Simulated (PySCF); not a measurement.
Data sheet of BaO (SMILES [O]=[Ba])

```
quantity                         value                     level  conditions
--------------------------  ----------  ------------------------  ----------
dipole moment                   7.98 D   B3LYP/def2-TZVPD, PySCF         [1]
dipole moment                   7.32 D     PBE/def2-TZVPD, PySCF         [1]
dipole moment                   7.65 D  r2SCAN/def2-TZVPD, PySCF         [1]
highest occupied level        -4.50 eV   B3LYP/def2-TZVPD, PySCF         [1]
highest occupied level        -3.58 eV     PBE/def2-TZVPD, PySCF         [1]
highest occupied level        -3.63 eV  r2SCAN/def2-TZVPD, PySCF         [1]
mean static polarisability  50.3 bohr³   B3LYP/def2-TZVPD, PySCF         [1]
mean static polarisability  55.9 bohr³     PBE/def2-TZVPD, PySCF         [1]
mean static polarisability  53.8 bohr³  r2SCAN/def2-TZVPD, PySCF         [1]
orbital gap                    2.95 eV   B3LYP/def2-TZVPD, PySCF         [1]
orbital gap                    1.79 eV     PBE/def2-TZVPD, PySCF         [1]
orbital gap                    2.41 eV  r2SCAN/def2-TZVPD, PySCF         [1]
```

[1] gas phase, geometry r2SCAN-D4/def2-TZVPD.

Read each number with its level of theory.
